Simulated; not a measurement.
Input and command of a calculation (plane waves; scalar-relativistic PAW potentials unless the input names others):

```yaml
crystal:
  lattice:
    - [0.0, 3.1456155474, 3.1456155474]
    - [3.1456155474, 0.0, 3.1456155474]
    - [3.1456155474, 3.1456155474, 0.0]
  atoms:
    - { symbol: As, position: [0.0, 0.0, 0.0], spin: 2.0 }
    - { symbol: Te, position: [0.5, 0.5, 0.5] }
basis:
  ecutwfc: 420
kpoints:
  mp_grid: { grid: [12, 12, 12] }
hamiltonian:
  xc: pbe
scf:
  occupations: { method: gaussian, width: 0.1 }
  max_iter: 80
output:
  forces: true
  eigenvalues: true
  stress: true
```

```bash
dft run input.yaml --threads 1 --pin off --max-ram 1331MiB --backend cpu --events-out ev --progress --plain --runs-dir out
```

**Question.** What will the program do with this input?

**Answer.** The program refuses it, because of a moment without spin polarisation (crystal.atoms[0].spin: not typed → 2.0). Without that key it is accepted.

Abridged log:
```
Error: inconsistent input (magnetization.spin_polarized): false but per-atom `spin:`, `per_species`, `initial_magnetization`, `magnetic_field`, or `spin_locking` is set
```